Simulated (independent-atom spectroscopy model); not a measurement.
# X-ray reflectivity of Zr / Si

Simulated: specular X-ray reflectivity by Parratt recursion with Névot-Croce roughness and Henke factors; no beam divergence or background; θ is the grazing angle of incidence, not 2θ. Photon energy 6930.3 eV; layers from the top.

```tsv
layer	density (g/cm³)	thickness (nm)	roughness of its top (nm)
Zr	5.9	3.96	0.4
Si	2.33	substrate	0.63
```

```
θ (°)  log₁₀ R
  0.1    -0.02
 0.15    -0.03
  0.2    -0.05
 0.25    -0.10
  0.3    -0.51
 0.35    -0.74
  0.4    -0.92
 0.45    -1.08
  0.5    -1.23
 0.55    -1.37
  0.6    -1.51
 0.65    -1.65
  0.7    -1.79
 0.75    -1.93
  0.8    -2.08
 0.85    -2.23
  0.9    -2.39
 0.95    -2.56
    1    -2.73
 1.05    -2.91
  1.1    -3.11
 1.15    -3.31
  1.2    -3.51
 1.25    -3.71
  1.3    -3.87
 1.35    -3.98
  1.4    -4.03
 1.45    -4.03
  1.5    -4.01
 1.55    -3.99
  1.6    -3.97
 1.65    -3.97
  1.7    -3.98
 1.75    -4.00
  1.8    -4.03
 1.85    -4.07
  1.9    -4.13
 1.95    -4.19
    2    -4.26
 2.05    -4.33
```

The reflectivity stays below one half from 0.3° on. Away from its ends the grid shows 1 minimum deeper than 0.02 in log₁₀ R, and log₁₀ R is -4.3 at 2.05°.
